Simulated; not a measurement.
Band gap from PBE minus that from r²SCAN (eV), each on its own relaxed cell (plane waves, PAW; no spin–orbit coupling, no Hubbard U), by class (classes overlap):

```
class                                  phases   mean  median  mean absolute  10th percentile  90th percentile  share above zero (%)
-------------------------------------  ------  -----  ------  -------------  ---------------  ---------------  --------------------
oxides of main-group metals                19  -0.71   -0.64           0.71            -1.12            -0.27                     0
transition-metal oxides                    30  -0.58   -0.55           0.58            -0.96            -0.29                     0
rare-earth compounds                       18  -0.30   -0.30           0.30            -0.45            -0.10                     0
halides                                    66  -0.66   -0.70           0.67            -1.05            -0.22                     2
sulfides, selenides and tellurides         64  -0.37   -0.37           0.42            -0.71            -0.03                     9
nitrides                                   22  -0.49   -0.43           0.49            -0.79            -0.29                     0
phosphides, arsenides and antimonides      30  -0.32   -0.26           0.32            -0.65            -0.11                     0
layered and molecular crystals             39  -0.35   -0.29           0.43            -0.95             0.24                    18
magnetic crystals                          24  -0.82   -0.95           0.82            -1.11            -0.25                     0
crystals with elements from indium on     126  -0.34   -0.33           0.36            -0.65            -0.09                     4
all crystals                              254  -0.50   -0.45           0.51            -0.95            -0.12                     3
```

Some cases that may be named, with their rank among the 254 from the lowest: LiF, rock salt -1.50 eV (rank 1); SiO2, rutile -1.47 eV (rank 2); BeS, zinc blende -0.44 eV (rank 129); CaSe, rock salt -0.43 eV (rank 132); PtSe2, CdI2 type 0.26 eV (rank 253); MoS2, R3m (Mo on 3a, S on 3a, S on 3a) 0.30 eV (rank 254).

The phases are those computed here (of each formula those with measured values and the lowest at some level), not a balanced benchmark, and neither functional is the truth. Pairs that end in unlike spin orders or unlike minima (c/a over 6 % apart, 30 % for weakly bound crystals), magnets with 4f shells, solids of gases and phases set aside for tests are left out.

Magnetic crystals are in the orders computed and without U. 1 hold 4f electrons in the valence, where a lower state may exist. 51 are weakly bound layers, chains or molecules. 18 relaxed far from the usual cell at some level.

Not the usual ambient phase: SiO2, rutile. Relaxed far from the usual cell of the phase: PtSe2, CdI2 type with PBE. Weakly bound layers, chains or molecules computed without a dispersion correction, so cells and soft constants are ill determined: PtSe2, CdI2 type with PBE; PtSe2, CdI2 type with r²SCAN; MoS2, R3m (Mo on 3a, S on 3a, S on 3a) with PBE; MoS2, R3m (Mo on 3a, S on 3a, S on 3a) with r²SCAN. PBE spaces the layers of PtSe2 and MoS2 much wider than r²SCAN does (c of PtSe2: 6.48 against 5.83 Å), so their positive differences reflect the unlike cells as well as the functionals. All cells were relaxed under the symmetry of their starts (and spin orders); stability against distortions was not tested throughout. Named crystals with no word on spin ran without spin polarisation. Scalar-relativistic: spin–orbit coupling is off unless named, which matters more the heavier the elements.

Potentials: the later of the program's two PAW sets.

The program is a plane-wave DFT code.
